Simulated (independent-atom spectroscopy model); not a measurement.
Model calculation of the refractive index n = 1 − δ + i β from Henke atomic scattering factors, independent atoms; the tables cover 30 eV to 30 keV.

The intended calculation: Nd₂AlCo₂, density 7.208 g/cm³, photon energy 5414.7 eV.

**Question.** The run returned δ = 4.015e-02 and β = 2.738e-03. What was wrong with the input?

**Answer.** The density was typed in kg/m³, 1000 times too large, and δ and β scale with it. The sound input gives δ = 4.015e-05 and β = 2.738e-06. The typed input was:

```yaml
formula: Nd2AlCo2
density: 7208   # g/cm3
photon_energy: 5414.7   # eV
```
